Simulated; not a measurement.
Bi2Te3 (R-3m), relaxed and computed with several functionals (plane waves, PAW).

```csv
functional,a (Å),c (Å),V (Å³/atom),gap (eV),ΔH_f (eV/atom)
PBE+D3(BJ),___,___,___,___,___
PBE,4.448,31.943,36.49,0.50,-0.24
r²SCAN,4.418,32.287,36.39,0.87,-0.27
```

Q: What belongs in the gaps?

A: 
- PBE+D3(BJ), a (Å): 4.387
- PBE+D3(BJ), c (Å): 30.281
- PBE+D3(BJ), V (Å³/atom): 33.65
- PBE+D3(BJ), gap (eV): 0.26
- PBE+D3(BJ), ΔH_f (eV/atom): -0.23

Weakly bound layers, chains or molecules computed without a dispersion correction, so cells and soft constants are ill determined: Bi2Te3, R-3m (Bi on 6c, Te on 6c, Te on 3a) with PBE; Bi2Te3, R-3m (Bi on 6c, Te on 6c, Te on 3a) with r²SCAN. All cells were relaxed under the symmetry of their starts (and spin orders); stability against distortions was not tested throughout. Scalar-relativistic: spin–orbit coupling is off unless named, which matters more the heavier the elements.

Potentials: the later of the program's two PAW sets.

The program is a plane-wave DFT code.

Formation energies count from the lowest solids of the elements computed at the same level, not from gases.
